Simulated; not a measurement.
## Does relaxation matter for the field gradients of CdHg₄C₆S₆Br₄N₆?

Start: a structure deposited in the COD, atoms as given.

Space group Fmm2 (No. 42); a = 18.4636, b = 22.3222, c = 6.3678 Å.

| site | Wyckoff | site symmetry | x | y | z |
| --- | --- | --- | --- | --- | --- |
| Cd | 4a | mm2 | 0.5000 | 0.5000 | 0.0337 |
| Hg | 16e | 1 | 0.6500 | 0.6902 | 0.5370 |
| C6 | 16e | 1 | 0.6303 | 0.5611 | 0.7130 |
| C10 | 8c | m.. | 0.5000 | 0.6252 | 0.3500 |
| S12 | 16e | 1 | 0.6911 | 0.5885 | 0.5390 |
| S16 | 8c | m.. | 0.5000 | 0.6837 | 0.5650 |
| Br | 16e | 1 | 0.6561 | 0.8019 | 0.5372 |
| N22 | 8c | m.. | 0.5000 | 0.4153 | 0.2400 |
| N24 | 16e | 1 | 0.5906 | 0.5415 | 0.8280 |

One atom of each set is listed; the run and its k-mesh use a cell of 27 atoms with edges of 11.61, 9.77, 14.48 Å.

Method: Kohn–Sham DFT, PBE, plane waves and PAW, scalar-relativistic, 420 eV cutoff, Γ-centred 5×5×5 k-points, Fermi–Dirac smearing 0.02 eV.

The largest force at the start is 7.2 eV/Å. Relaxing the ions at fixed cell moves them by 0.565 Å at most (atom 17, S) and 0.327 Å rms. End positions:

Cd (0.5000, 0.5000, 0.0340)
Hg (0.6528, 0.6905, 0.5029)
C6 (0.6270, 0.5724, 0.7298)
C10 (0.5000, 0.6183, 0.3681)
S12 (0.6862, 0.5853, 0.5385)
S16 (0.5000, 0.6856, 0.4764)
Br (0.6575, 0.8039, 0.5247)
N22 (0.5000, 0.4297, 0.2939)
N24 (0.5865, 0.5622, 0.8665)

| site | moved (Å) | first shell before | first shell after | V_zz before (10²¹ V/m²) | η before |
| --- | --- | --- | --- | --- | --- |
| Cd | 0.002 | 6 N at 2.30–2.32 Å | 6 N at 2.28–2.37 Å | -8.52 | 0.13 |
| Hg | 0.223 | 2 S at 2.39–2.78 Å, 1 Br at 2.50 Å; also 2 Br at 3.19 Å | 2 S at 2.44–2.83 Å, 1 Br at 2.54 Å; also 2 Br at 3.05–3.33 Å | -39.1 | 0.49 |
| C6 | 0.281 | 1 N at 1.12 Å, 1 S at 1.69 Å, angle 178° | 1 N at 1.17 Å, 1 S at 1.66 Å, angle 178° | 2.21 | 0.64 |
| C10 | 0.191 | 1 N at 1.14 Å, 1 S at 1.89 Å, angle 171° | 1 N at 1.17 Å, 1 S at 1.65 Å, angle 179° | -2.64 | 0.02 |
| S12 | 0.115 | 1 C at 1.69 Å | 1 C at 1.66 Å | -22.4 | 0.85 |
| S16 | 0.565 | 1 C at 1.89 Å | 1 C at 1.65 Å | 32.9 | 0.59 |
| Br | 0.094 | 1 Hg at 2.50 Å | 1 Hg at 2.54 Å; also 1 Hg at 3.05 Å | 36.3 | 0.49 |
| N22 | 0.471 | 1 C at 1.14 Å | 1 C at 1.17 Å, 1 Cd at 2.28 Å, angle 157° | -4.48 | 0.19 |
| N24 | 0.529 | 1 C at 1.12 Å | 1 C at 1.17 Å | -6.12 | 0.67 |

Task: What are V_zz and η after the relaxation?

Result: 

```
site  V_zz after  η after  change of V_zz
  Cd        6.51     0.85               –
  Hg       -35.4     0.46           +3.72
  C6       -2.35     0.08               –
 C10       -2.56     0.01           +0.08
 S12       -22.0     0.74           +0.41
 S16       19.67     0.87          -13.25
  Br        35.9     0.56           -0.40
 N22       -3.93     0.51           +0.55
 N24       -4.83     0.54           +1.29
```

The largest change of V_zz along a kept axis is on S16, from 32.9 to 19.67. In per cent, |V_zz| changes by -10 on Hg, -3 on C, -40 to -2 on S, -1 on Br, -21 to -12 on N (all sites that start above 0.5, bar those whose gradient vanishes or changes sign or whose main axis turns by over 40°). Where |V_zz| stays above 0.1 and the axes keep their order, η moves most on N22, from 0.19 to 0.51. On Cd, C6 the largest principal value lies along another axis in the second run, so the two V_zz can't be compared directly. Forces this large mark an entry whose positions are poorly determined or wrongly transcribed.

Spin–orbit coupling is left out, which by the program's warning shifts gradients at and beside heavy atoms such as Hg by some per cent, and by up to a factor of two.
Before: The database positions are far from the calculated equilibrium, so these values describe the entry as written and may be far from the real compound's.
After: The database positions were far from equilibrium, so the relaxed structure may not be the compound's real one.

Timing: of two timed runs behind this (inputs of 27 atoms), the shorter needed 3.3 min of wall time and the longer 19 min, on 2 threads of Intel Xeon Platinum 8259CL (Skylake/Cascade Lake). Launch command: `dft run input.yaml --threads 2 --pin off --max-ram 5120MiB --backend cpu --events-out ev --progress --plain --runs-dir out`. The hosts were shared with other jobs. The program was a development build.
